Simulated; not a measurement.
**119Sn Mössbauer parameters in HfO2 with Sn replacing Hf**

Cell: a supercell of HfO2 (space group P4_2/nmc) built from a computed structure from the Materials Project (it need not be an observed phase), with all atoms left at the host's positions.

```yaml
crystal:
  lattice:
    - [-3.55802, 3.55802, 5.17186]
    - [3.55802, -3.55802, 5.17186]
    - [3.55802, 3.55802, -5.17186]
  atoms:
    - { symbol: Sn, position: [0.50000, 0.50000, 0.50000] }
    - { symbol: Hf, position: [0.00000, 0.00000, 0.50000] }
    - { symbol: Hf, position: [0.00000, 0.50000, 0.00000] }
    - { symbol: Hf, position: [0.50000, 0.00000, 0.00000] }
    - { symbol: Hf, position: [0.00000, 0.00000, 0.00000] }
    - { symbol: Hf, position: [0.50000, 0.50000, 0.00000] }
    - { symbol: Hf, position: [0.50000, 0.00000, 0.50000] }
    - { symbol: Hf, position: [0.00000, 0.50000, 0.50000] }
    - { symbol: O, position: [0.59860, 0.34860, 0.25000] }
    - { symbol: O, position: [0.09860, 0.84860, 0.25000] }
    - { symbol: O, position: [0.09860, 0.34860, 0.75000] }
    - { symbol: O, position: [0.59860, 0.84860, 0.75000] }
    - { symbol: O, position: [0.40140, 0.65140, 0.25000] }
    - { symbol: O, position: [0.90140, 0.15140, 0.25000] }
    - { symbol: O, position: [0.90140, 0.65140, 0.75000] }
    - { symbol: O, position: [0.40140, 0.15140, 0.75000] }
    - { symbol: O, position: [0.15140, 0.40140, 0.25000] }
    - { symbol: O, position: [0.65140, 0.90140, 0.25000] }
    - { symbol: O, position: [0.65140, 0.40140, 0.75000] }
    - { symbol: O, position: [0.15140, 0.90140, 0.75000] }
    - { symbol: O, position: [0.34860, 0.09860, 0.25000] }
    - { symbol: O, position: [0.84860, 0.59860, 0.25000] }
    - { symbol: O, position: [0.84860, 0.09860, 0.75000] }
    - { symbol: O, position: [0.34860, 0.59860, 0.75000] }
```

Atom numbers follow the list; atoms alike are taken as one site, whose name carries the number of the first.

Computed with an electronic-structure code: DFT, PBE, plane waves and PAW, scalar-relativistic, 420 eV cutoff, Γ-centred 4×4×4 k-points, Fermi–Dirac smearing 0.01 eV.

Isomer shifts (against SnO₂) follow from the electron density at the nucleus, δ = α(ρ − ρ₀), with α = 0.099 mm s⁻¹ a₀³ and ρ₀ = 183191.44 a₀⁻³ from a line fitted to 8 measured compounds at this level of theory (rms miss 0.12 mm/s). ΔE_Q = ½eQV_zz(1 + η²/3)^½ with Q = -0.132 b for the 23.9 keV state.

Task: Where do the absorption lines lie?

Result: Sn (1 atom a cell): δ = 0.11, |ΔE_Q| = 0.55 mm/s, a doublet at -0.17 and 0.38 mm/s.

The defect repeats with the cell of 24 atoms, so it feels its images: sites between two images don't show the values beside a lone defect, and zeros or small values of η there can come from the images' arrangement. Without spin–orbit coupling (the program notes it for Sn) the gradients can shift by some per cent, and by up to a factor of two, as the program warns. The cell keeps the host's lattice, where the PBE pressure is 10 GPa. The neighbours have not yet relaxed around the defect (largest force 0.34 eV/Å), so a real crystal will differ.

Time and hardware: the run behind this (24 atoms in its input) took 4.3 min of wall time on one thread of AMD EPYC 7571. Launch command: `dft run input.yaml --threads 1 --pin off --max-ram 3072MiB --backend cpu --events-out ev --progress --plain --runs-dir out`. The machine was shared with other jobs. The program was a development build.
